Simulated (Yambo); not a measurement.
Yambo run on CdI2 (space group P6_3mc, No. 186). The wavefunctions are norm-conserving PBEsol (Quantum ESPRESSO, 102 Ry, scalar-relativistic) ones on a 3×3×1 mesh (34 occupied bands); a = 4.2413 Å, b = 4.2413 Å, c = 13.6396 Å, α = 90.00°, β = 90.00°, γ = 120.00°.

Yambo input:

```
rim_cut
gw0
dyson
el_el_corr
HF_and_locXC
cohsex
em1s
RandQpts= 1000000
RandGvec= 1 Ry
EXXRLvcs= 102 Ry
VXCRLvcs= 408 Ry
Chimod= "HARTREE"
% BndsRnXs
 9 | 326 |
%
NGsBlkXs= 7 Ry
% LongDrXs
 1.0 | 1.0 | 1.0 |
%
ExtendOut
% QPkrange
 1 | 1 | 34 | 35 |
%
```

k points by index: 1 = Γ.

Table of the .qp output:

```
#    K-point    Band    Eo [eV]    E [eV]    E-Eo [eV]    Vxc [eV]    Vnlxc [eV]    Sc|Eo [eV]    Re(Z)    Im(Z)
#
    1    34    0.000000    -2.717498    -2.717498    -12.43939    -15.21265    0.055769    1.000000    0.000000
    1    35    2.313046    1.467160    -0.845885    -10.63012    -6.506432    -4.969573    1.000000    0.000000
```
(The two width columns are left out.) Convergence of these settings isn't established.

Spin-orbit coupling is not included.

Geometry relaxed with PBE+D3(BJ).

This is not the ordinary phase of the substance.
